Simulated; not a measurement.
The computed numbers are results of PBE, scalar-relativistic (no spin polarisation) in a plane-wave PAW code at 600 eV, 8×8×4 k-mesh, Gaussian smearing of 0.05 eV; PAW files: the program's generated set soft_2.

A crystal of composition XSb, relaxed at this level of theory, gives this pattern between 10° and 80°.

Cu Kα1 powder pattern (kinematic, no thermal factors).
```csv
2θ (°),relative intensity
21.36,5
21.66,36
24.19,26
30.61,100
37.99,42
39.22,7
43.52,10
43.99,5
44.15,6
45.55,5
49.12,9
49.55,27
55.74,3
59.12,24
59.62,5
60.01,2
60.76,4
63.73,4
64.09,25
68.63,8
69.45,3
71.89,9
72.80,1
73.26,1
76.66,5
```

Q: Which lattice and cell does the pattern come from?

A: Hexagonal, space group P6_3/mmc (No. 194), a = 4.734 Å, b = 4.734 Å, c = 8.311 Å, α = 90.00°, β = 90.00°, γ = 120.00°. The line positions fix the lattice at most, not the space group, and lines under 1 % of the strongest aren't listed; this is the group of the computed cell.

A compound XSb has these computed properties.

| Item | Value |
| --- | --- |
| Band gap | zero (semimetal) |
| Density of states at the Fermi level | about 0.02 states/(eV·atom) (so small a value isn't resolved on this mesh) |
| Bader charges | X 1.64; Sb -1.64 e |
| f electrons (orthogonalised atomic orbitals) | X 0.39 |
| Formation energy from the elements (0 K, uncorrected) | -1.09 eV/atom |
| Bulk modulus (Birch–Murnaghan) | 45 GPa |
| Pressure derivative B0′ | 4.0 |

Sites: X on 2a, Sb on 2c.

Q: Which element is X?
A. Fr
B. Ac
C. Pa
D. Ra

A: B. X is Ac, so the compound is AcSb.

The structure was built from a prototype; whether the compound forms in it isn't claimed.

Spin–orbit coupling, which matters for such heavy elements, is left out.

Wall time of the runs with 4 atoms in the input, where recorded: PBE fixed-volume relaxation (7 runs), 40 to 77 s each; PBE single point, 1.9 min. They ran on 2 threads (processor not recorded). This isn't a like-for-like benchmark. The program was a development build.
